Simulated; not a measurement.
NaMgF3 (cubic perovskite, Pm-3m) under volume change, DFT-PBE with PAW potentials, scaled uniformly.

```json
[
 {"V (Å³/atom)": "11.258", "E − E(relaxed) (meV/atom)": "25.7", "P (GPa)": "8.02"},
 {"V (Å³/atom)": "11.629", "E − E(relaxed) (meV/atom)": "[?]", "P (GPa)": "[?]"},
 {"V (Å³/atom)": "12.000", "E − E(relaxed) (meV/atom)": "2.6", "P (GPa)": "2.27"},
 {"V (Å³/atom)": "12.371", "E − E(relaxed) (meV/atom)": "0.0", "P (GPa)": "0.01"},
 {"V (Å³/atom)": "12.742", "E − E(relaxed) (meV/atom)": "2.2", "P (GPa)": "-1.91"},
 {"V (Å³/atom)": "13.114", "E − E(relaxed) (meV/atom)": "8.6", "P (GPa)": "-3.55"},
 {"V (Å³/atom)": "13.485", "E − E(relaxed) (meV/atom)": "[?]", "P (GPa)": "[?]"}
]
```

Some entries are withheld; supply them.


- 13.485, E − E(relaxed) (meV/atom): 18.4
- 13.485, P (GPa): -4.94
- 11.629, E − E(relaxed) (meV/atom): 10.8
- 11.629, P (GPa): 4.91

What does a third-order Birch–Murnaghan fit give for V₀, B₀ and B′?

V₀ = 12.37 Å³/atom, B₀ = 69.2 GPa, B′ = 4.3.

The workflow started from a Materials Project entry (that database holds measured and hypothetical structures alike); the Crystallography Open Database copy checked does not list it. COD files the formula under space group No. 62, so this cell is another polymorph or a model. Its standing as an ambient phase is unchecked. The PBE relaxation kept the symmetry of its start; its stability against distortions is not shown here.

Potentials: the later of the program's two PAW sets.
